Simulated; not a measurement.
Theory: DFT PBE, scalar-relativistic, plane waves, PAW, and for the lanthanide a 4f-in-core norm-conserving potential. All cells share a 690 eV cutoff and Γ-centred k meshes spaced about 0.3 Å⁻¹ or finer (0.25 for metals, 2π included). No spin polarisation in the final relaxations.

All energies are static (0 K, no zero-point motion). All come from trial cells, and lower structures may exist.

Question: Which of these relaxed structures of SmO is the lowest in energy?
A.

```
Sm O
1.0
     5.83620    0.00000    0.00000
    -2.91810    5.05430    0.00000
     0.00000    0.00000    3.39222
Sm O
3 3
Direct
  0.33333 0.66667 0.50000
  0.66667 0.33333 0.50000
  0.00000 0.00000 0.00000
  0.50000 0.00000 0.00000
  0.50000 0.50000 0.00000
  0.00000 0.50000 0.00000
```

B.

```
Sm O
1.0
     4.03607    0.00000    0.00000
     0.00000    4.03607    0.00000
     0.00000    0.00000    5.70779
Sm O
2 2
Direct
  0.00000 0.50000 0.19215
  0.50000 0.00000 0.80785
  0.50000 0.50000 0.00000
  0.00000 0.00000 0.00000
```

C.

```
Sm O
1.0
     0.00000    2.47524    2.47524
     2.47524    0.00000    2.47524
     2.47524    2.47524    0.00000
Sm O
1 1
Direct
  0.00000 0.00000 0.00000
  0.50000 0.50000 0.50000
```

Answer: B. It has the litharge type, space group P4/nmm (No. 129); the next, C, with the rock salt type, space group Fm-3m (No. 225), lies 78 meV/atom higher. Counting O atoms around Sm (those within 1.25 times the shortest such distance or 1.15 times the sum of covalent radii, 1.27 where that leaves under three), the lowest has Sm 4 and the next has Sm 6.

In Fm-3m, P6/mmm an odd number of valence electrons (the lanthanide is held trivalent, its 4f shell in the core) allows no gap without spin; another valence of the lanthanide, a larger cell or a magnetic state could open one. With atoms moved at random, P4/nmm and Fm-3m came back. Without a clear test, and held by symmetry: P6/mmm. The Fm-3m cell has the structure into which a cell as deposited in COD relaxes. Some types were kept out of the candidates beforehand, so the set may lack a known form.

The lanthanide is trivalent by construction, without f bands, f moments or other valences.

Timing: 8 of the runs behind this (PBE cell relaxation; inputs of 2 to 6 atoms) needed 4 s to 1.9 min of wall time each (median 28 s), on one thread of Intel Xeon Platinum 8488C (Sapphire Rapids). Launch command: `dft run input.yaml --threads 1 --pin off --max-ram 2816MiB --backend cpu --events-out ev --progress --plain --runs-dir out`. The hosts were shared with other jobs. The program was a development build.
